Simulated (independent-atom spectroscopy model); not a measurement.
Simulated ion backscattering from a thin film (Rutherford cross sections with L'Ecuyer screening, mean atomic weights, no energy loss or resonances); ideal resolution, and atoms about as light as the ion give no peak. Conditions: 2 MeV ⁴He ions, scattering angle 120°.

Problem. Which composition gives this spectrum?

```csv
energy (keV),relative intensity
1277,28.9
1655,73.2
1861,100.0
```

In this model the signal per atom, relative to the largest, is 0.0361 for the peak at 1277, 0.183 for the peak at 1655, 1.00 for the peak at 1861.

A. Er₆Al₇Cu₁₆
B. Er₂Al₃Cu
C. ErAl₈Cu₄
D. Er₂AlCu

Solution. C. Assignments: 1277 Al, 1655 Cu, 1861 Er. Intensity over signal per atom gives Al 28.9/0.0361 ≈ 800, Cu 73.2/0.183 ≈ 400, Er 100.0/1.00 ≈ 100, in the ratio 8 : 4 : 1.
